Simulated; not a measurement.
CaF2:
Space group Pnma (No. 62); a = 5.9040 Å, b = 3.5643 Å, c = 6.9526 Å, α = 90.00°, β = 90.00°, γ = 90.00°

```json
[
 {"atom": "Ca", "site": "4c", "symmetry": ".m.", "x": "0.2495", "y": "0.7500", "z": "0.3916"},
 {"atom": "F", "site": "4c", "symmetry": ".m.", "x": "0.4817", "y": "0.2500", "z": "0.1627"},
 {"atom": "F", "site": "4c", "symmetry": ".m.", "x": "0.1421", "y": "0.7500", "z": "0.0757"}
]
```

Relaxed at zero pressure with the unnamed program at the PBEsol level (PAW).

The volume is lowered by 6 % and shape and atoms relax at that volume. What pressure results, and how do the axes share the change?

5.8 GPa; a -2.0 %, b -2.5 %, c -1.6 %; the energy rises by 12 meV/atom.

The gap sampled on the k-mesh is 7.71 eV before. And after?

8.07 eV.

Give the new structure.


Space group Pnma (No. 62); a = 5.7870 Å, b = 3.4739 Å, c = 6.8413 Å, α = β = γ = 90.00°

```csv
atom,site,symmetry,x,y,z
Ca,4c,.m.,0.2489,0.2500,0.8857
F,4c,.m.,0.4756,0.2500,0.1677
F,4c,.m.,0.1439,0.7500,0.0720
```

The phase is kept; no other phase was compared at this pressure.

The workflow started from a Materials Project entry (that database holds measured and hypothetical structures alike); the Crystallography Open Database copy checked does not list it. It is not the phase usual at ambient conditions (space group No. 225). Symmetry was held in the PBEsol relaxation; its stability against distortions is not shown here.

Potentials: the later of the program's two PAW sets.
